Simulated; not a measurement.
## ReC: computed property card

ReC:
```
ReC
1.0
    2.66948     0.00000     0.00000
    0.00000     2.66948     0.00000
    0.00000     0.00000     2.66948
Re C
1 1
Cartesian
  0.00000   0.00000   0.00000
  1.33474   1.33474   1.33474
```

Space group Pm-3m (No. 221), CsCl type; conventional cell a = b = c = 2.6695 Å, α = β = γ = 90.00°.

Method: DFT-PBEsol with PAW potentials. Structure relaxed to zero pressure with the same functional. Other levels are named where they apply.

Cell and energy:

```
Quantity                                                      Value
-----------------------------------------------------  ------------
Volume per atom                                             9.51 Å³
Density                                                 17.30 g/cm³
Formation energy from the elements (no fitted shifts)  0.97 eV/atom
```

Electronic structure:

```
Property                                                                    Result
------------------------------------  --------------------------------------------
Electronic character                                             metallic (no gap)
Density of states at the Fermi level  0.50 states/eV per atom (mean over ±0.08 eV)
Gap with spin–orbit coupling                                       none (metallic)
```

Mechanics:

```
Quantity                                                                      Result
--------------------------------------------  --------------------------------------
Bulk modulus (Birch–Murnaghan fit)                                           427 GPa
Pressure derivative B′                                                           4.4
Elastic constants (relaxed ions, GPa)              C11 = 1050, C12 = 118, C44 = 80.3
Mechanical stability                          stable (all eigenvalues of C positive)
Hill bulk and shear moduli                                           430 and 178 GPa
Young's modulus                                                              469 GPa
Poisson's ratio                                                                 0.32
Debye temperature from the elastic constants                                   504 K
```

Phonons:

```
Item                                              Value
---------------------  --------------------------------
Zone-centre stability  unstable, softest mode 133i cm⁻¹
```

The cell is a constructed one: a structure type filled with these elements; neither database checked (COD, Materials Project) lists it. Whether it is the stable phase at ambient conditions was not checked. The PBEsol relaxation kept the symmetry of its start. No spin polarisation was allowed. As this level gives no gap, shear constants depend on the k-mesh and smearing (Fermi–Dirac, 0.1 eV here). As this level gives no gap, phonon frequencies hold no LO–TO term and depend on the k-mesh and smearing (Fermi–Dirac, 0.1 eV here). On the denser mesh and wider smearing of the elastic run this cell carries a stress of 0.4 GPa. The references are the lowest solids computed at this level, not always the standard phases. Spin–orbit coupling is left out wherever it is not named.

Potentials: the earlier of the program's two PAW sets. The files were generated under PBE; for other functionals the program regenerates the frozen cores, and for LDA and PBEsol the local potential too.
